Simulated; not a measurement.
NaYS2 (space group R-3m)

```
CELL_PARAMETERS angstrom
      1.98778     1.14765     6.61950
     -1.98778     1.14765     6.61950
      0.00000    -2.29529     6.61950
ATOMIC_POSITIONS crystal
  Na 0.00000 0.00000 0.00000
  Y  0.50000 0.50000 0.50000
  S  0.24282 0.24282 0.24282
  S  0.75718 0.75718 0.75718
```

E(V) scan at fixed shape, V₀ the volume above. The atoms relax within the cell's symmetry.

All values below come from r2SCAN (plane waves to 500 eV, PAW, scalar-relativistic). k mesh 10×10×10 (Γ-centred), Fermi-Dirac smearing 0.05 eV. Energies are smeared free energies. Stress and pressure are positive under compression. With the shape held, the modulus is that of even scaling; a crystal free to change shape is softer. NaYS2 is run without spin polarisation. NaYS2 was relaxed with its symmetry unable to fall. The zero of ΔE is the relaxed starting cell.

```
V (Å³/atom)  ΔE (meV/atom)
-----------  -------------
19.027               124.9
19.752                74.8
20.477                39.4
21.202                16.5
21.926                 3.9
22.651                 0.0
23.376                 3.5
24.101                13.1
24.826                28.0
25.551            withheld
26.276                70.5
```

Problem. Fit a third-order Birch-Murnaghan form (E₀, V₀, B₀, B₀′ free) to the given rows and predict ΔE at V = 25.551.

Solution. Least squares on the 10 given rows: ΔE = E₀ + (9V₀B₀/16)·y²·[2 + (B₀′ − 4)y], y = (V₀/V)^(2/3) − 1, with V₀ = 22.651 Å³/atom, B₀ = 50.69 GPa (160.2 GPa = 1 eV/Å³; the term in eV is multiplied by 1000), B₀′ = 4.32, E₀ = -0.01 meV/atom; root-mean-square residual 0.04 meV/atom. At 25.551 the fit gives 47.4 meV/atom; the calculation gives 47.4 meV/atom, the same to the digits shown. For the pressure the fit gives -4.7 GPa against the computed -4.7 GPa.

(Under strain, the slope of the energy per volume gives the stress and its curvature an elastic modulus.)
